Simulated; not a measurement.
Computed generalised stacking-fault energy along a line: NbN (rock salt)

Generalised stacking fault of NbN (rock salt) on the {100} plane. The cell below holds the perfect crystal with the plane normal along z; tilting its third vector by the shift puts one fault into each cell, between planes 2.21 Å apart, at fixed cell height.

```xyz
6
Lattice="3.1263 0.0000 0.0000 0.0000 3.1263 0.0000 1.5631 1.5631 6.6319" Properties=species:S:1:pos:R:3 pbc="T T T"
N      1.3026     1.3026     5.5266
N      1.3026     1.3026     1.1053
N      2.8658     2.8658     3.3159
Nb     2.8658     2.8658     5.5266
Nb     2.8658     2.8658     1.1053
Nb     1.3026     1.3026     3.3159
```

In-plane vectors a = (3.126, 0.000) Å, b = (0.000, 3.126) Å, area 9.77 Å². The shift is s times the vector a (length 3.126 Å), so s = 1 restores the start. The shift is rigid: no atom relaxes. γ = [E(shift) − E(0)] / area.

The numbers are results of PBE (plane waves to 420 eV, PAW, scalar-relativistic), not measurements. k mesh 13×13×13 (Γ-centred), Fermi-Dirac smearing 0.05 eV. E is the zero-smearing estimate. Stress and pressure are positive under compression. With partly filled bands, the k mesh leaves noise in γ, roughly 0.02 J/m² as judged from a few cases. Faults lie only 6.6 Å apart, and holding the cell height and the atoms raises γ above its relaxed value. NbN is run without spin polarisation. NbN was relaxed with its symmetry unable to fall. This is a high-temperature form of NbN. The zero of γ is zero shift.

| s | γ (J/m²) | σ normal to the fault (GPa) |
|---|---|---|
| 0.000 | 0.00 | 0.1 |
| 0.083 | 0.07 | -0.5 |
| 0.167 | 0.29 | -2.0 |
| 0.250 | 0.80 | -0.3 |
| 0.333 | 1.58 | 5.4 |
| 0.417 | 2.28 | 13.0 |
| 0.500 | 2.56 | 16.2 |
| 0.583 | 2.28 | 13.0 |
| 0.667 | 1.58 | 5.4 |
| 0.750 | 0.80 | -0.3 |
| 0.833 | 0.29 | -2.0 |
| 0.917 | 0.07 | -0.5 |

Read from the data:

Highest computed γ on the line: 2.56 J/m²
Position of the highest point: s = 0.500
Local minima between the ends: no computed point is one
Steepest slope dγ/d(shift) before the first maximum (spline): 31 GPa

(The slope of γ gives the shear force per area between the displaced halves; near zero shift its curvature is an elastic stiffness.)
